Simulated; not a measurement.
TiPbO3 (tetragonal-perovskite type, space group P4mm)

```
TiPbO3
1.0
    3.85890     0.00000     0.00000
    0.00000     3.85890     0.00000
    0.00000     0.00000     4.26915
Ti Pb O
1 1 3
Direct
  0.50000   0.50000   0.46630
  0.00000   0.00000   0.00664
  0.50000   0.50000   0.87880
  0.50000   0.00000   0.37713
  0.00000   0.50000   0.37713
```

This relaxed cell (volume V₀) is scaled evenly in all directions, its shape held. The atoms relax within the cell's symmetry.

Calculation: PBEsol (plane waves to 420 eV, PAW, scalar-relativistic). k mesh 9×9×8 (Γ-centred), Fermi-Dirac smearing 0.05 eV. The energy includes the smearing's −TS. Compression counts positive. With the shape held, the modulus is that of even scaling; a crystal free to change shape is softer. Spin-orbit coupling is left out, though Pb is heavy. The PAW data are the program's earlier set. TiPbO3 is run without spin polarisation. TiPbO3 was relaxed with its symmetry unable to fall. The zero of ΔE is the relaxed starting cell.

```csv
V/V₀,ΔE (meV/atom),P (GPa)
0.940,18.7,8.5
0.952,11.6,6.5
0.964,6.3,4.6
0.976,2.7,3.0
0.988,0.7,1.4
1.000,0.0,0.0
1.012,0.6,-1.3
1.024,2.4,-2.5
1.036,5.3,-3.6
1.048,9.2,-4.6
1.060,14.0,-5.5
```

What the scan shows:

```
Property                                                                      Result
---------------------------------------------------------------------  -------------
Pressure at the smallest volume                                              8.5 GPa
Energy cost of the largest compression                                 18.7 meV/atom
Energy cost of the largest expansion                                   14.0 meV/atom
Bulk modulus at fixed cell shape B₀ (third-order Birch-Murnaghan fit)        113 GPa
Pressure derivative B₀′ (fit)                                                    6.2
Equilibrium volume of the fit                                          12.71 Å³/atom
Pressure for 5 % compression (fit)                                           6.8 GPa
```

(A scan under strain: stresses follow from slopes of the energy per volume, elastic moduli from its curvatures.)
